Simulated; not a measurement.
AcAl2 (AlB2-type structure)

The computed numbers are results of PBEsol, scalar-relativistic (no spin polarisation) in a plane-wave PAW code at 600 eV, 8×8×8 k-mesh, Gaussian smearing of 0.05 eV; PAW files: the program's generated set soft_2.

```xyz
3
Lattice="4.5030 0.0000 0.0000 -2.2515 3.8997 0.0000 0.0000 0.0000 4.6094" Properties=species:S:1:pos:R:3 pbc="T T T"
Ac    0.0000    0.0000    0.0000
Al    0.0000    2.5998    2.3047
Al    2.2515    1.2999    2.3047
```

The structure was built from a prototype; whether the compound forms in it isn't claimed.

The cell is relaxed to zero pressure at this level.

The cell has space group P6/mmm (read at 0.01 Å). In it the stress is -0.04, -0.04, 0.08, 0.00, 0.00, 0.00 GPa, so the shape isn't fully relaxed, and the largest force component 0.000 eV/Å. Each change below starts from this cell, without further relaxation. Stress is in GPa, positive in compression, in the order xx, yy, zz, yz, xz, xy; energies are counted from the cell above and are free energies with the smearing's entropy, which match forces and stress in a metal.

What happens when atom 1 (Ac) is moved by 0.12 Å along x?

The energy changes by 27.7 meV per cell, and the force on it along the shift is -0.460 eV/Å (−F/u = 3.84 eV/Å²). Stress: 0.05, 0.02, 0.31, 0.00, 0.00, 0.00.
```tsv
atom	Fx (eV/Å)	Fy	Fz
Ac1	-0.460	0.000	0.000
Al2	0.230	-0.017	0.000
Al3	0.230	0.017	0.000
```
In a harmonic crystal the energy would rise by −½F·u = ½ × 3.84 × 0.12² eV = 27.6 meV, which matches.

What stress follows from an engineering strain of 3 % in xy, atoms carried along?

-0.01, 0.03, 0.06, 0.00, 0.00, -1.59 GPa; the energy changes by 11.9 meV per cell.
```tsv
atom	Fx (eV/Å)	Fy	Fz
Ac1	0.000	0.000	0.000
Al2	-0.109	0.006	0.000
Al3	0.109	-0.006	0.000
```
The change of the stress over the strain gives a clamped-atom stiffness of about 53 GPa for this component.
In a harmonic crystal the energy would rise by V(½Cε² − σ₀ε), with σ₀ the stress of the unstrained cell, = 12.1 meV, which matches.

Scalar-relativistic only: spin–orbit splittings of the heavy atoms' levels are missing.

Time and hardware: 3 timed runs behind this (PBEsol single point; inputs of 3 atoms) took 13 to 22 s of wall time each, on 4 threads (processor not recorded). Launch command: `dft run input.yaml --threads 4 --pin off --max-ram 4096MiB --backend cpu --events-out ev --progress --plain --runs-dir out`. The program was a development build.
